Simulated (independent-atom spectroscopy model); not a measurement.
## X-ray reflectivity of MgF₂ / TiSi₂ / Al₂O₃

Simulated: specular X-ray reflectivity by Parratt recursion with Névot-Croce roughness and Henke factors; no beam divergence or background; θ is the grazing angle of incidence, not 2θ. Photon energy 6930.3 eV; layers from the top.

```csv
layer,density (g/cm³),thickness (nm),roughness of its top (nm)
MgF₂,2.92,1.97,0.62
TiSi₂,3.6,12.9,0.2
Al₂O₃,3.95,substrate,0.38
```

(θ (°), log₁₀ R): (0.100, -0.01), (0.150, -0.02), (0.200, -0.03), (0.250, -0.05), (0.300, -0.11), (0.350, -1.14), (0.400, -1.24), (0.450, -1.46), (0.500, -1.79), (0.550, -2.18), (0.600, -2.48), (0.650, -2.57), (0.700, -2.62), (0.750, -2.74), (0.800, -2.95), (0.850, -3.25), (0.900, -3.55), (0.950, -3.66), (1.000, -3.64), (1.050, -3.67), (1.100, -3.81), (1.150, -4.08), (1.200, -4.47), (1.250, -4.76), (1.300, -4.66), (1.350, -4.55), (1.400, -4.59), (1.450, -4.81), (1.500, -5.23), (1.550, -5.68), (1.600, -5.41), (1.650, -5.14), (1.700, -5.07), (1.750, -5.18), (1.800, -5.45), (1.850, -5.79), (1.900, -5.71), (1.950, -5.45), (2.000, -5.31), (2.050, -5.31), (2.100, -5.44), (2.150, -5.67), (2.200, -5.88), (2.250, -5.83), (2.300, -5.67), (2.350, -5.58), (2.400, -5.60), (2.450, -5.72), (2.500, -5.93), (2.550, -6.15), (2.600, -6.19), (2.650, -6.08), (2.700, -5.99), (2.750, -5.99), (2.800, -6.09), (2.850, -6.27), (2.900, -6.52), (2.950, -6.68), (3.000, -6.64), (3.050, -6.53)

The reflectivity stays below one half from 0.35° on. Away from its ends the grid shows 6 minima deeper than 0.02 in log₁₀ R, and log₁₀ R is -6.5 at 3.05°.
